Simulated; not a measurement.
A starting guess for WS2:

```
CELL_PARAMETERS angstrom
      6.43544     1.61500     0.00000
     -6.43544     1.61500     0.00000
     -2.21819     0.00000     5.26154
ATOMIC_POSITIONS crystal
  S  0.13920 0.86080 0.47697
  S  0.59253 0.40747 0.94303
  S  0.40747 0.59253 0.05697
  S  0.86080 0.13920 0.52303
  W  0.75819 0.24181 0.82936
  W  0.24181 0.75819 0.17064
```

Spin-polarised; directions of the starting spins, atom by atom: 0 0 0 0 ↑ ↑.

Problem. What pressure and largest force component does plane-wave PAW PBEsol find here?

Solution. -6.0 GPa and 3.13 eV/Å.

Problem. Cell and atoms are relaxed under the start's symmetry. What changes?

Solution. The volume shrinks by 0.2 % and the energy changes by -163 meV/atom; space group C2/m. Structure at the end of this first relaxation, on a coarse k-mesh:
```
CELL_PARAMETERS angstrom
      6.81319     1.58766    -0.16203
     -6.81319     1.58766     0.16203
     -2.48087     0.00000     5.10382
ATOMIC_POSITIONS crystal
  S  0.14189 0.85811 0.46107
  S  0.60742 0.39258 0.92560
  S  0.39258 0.60742 0.07440
  S  0.85811 0.14189 0.53893
  W  0.75636 0.24364 0.80797
  W  0.24364 0.75636 0.19203
```

The start of the workflow was typed in or built on a structure type; neither database checked (COD, Materials Project) lists it. It is not the phase usual at ambient conditions (space group No. 194). The PBEsol relaxation kept the symmetry of its start; its stability against distortions is not shown here. The workflow began spin-polarised and lost its moments. A crystal of weakly bound layers computed without a dispersion correction: the cell and the soft elastic constants depend strongly on that. Scalar-relativistic: spin–orbit coupling is off unless named, which matters more the heavier the elements.

Potentials: the earlier of the program's two PAW sets. The files were generated under PBE; for other functionals the program regenerates the frozen cores, and for LDA and PBEsol the local potential too.
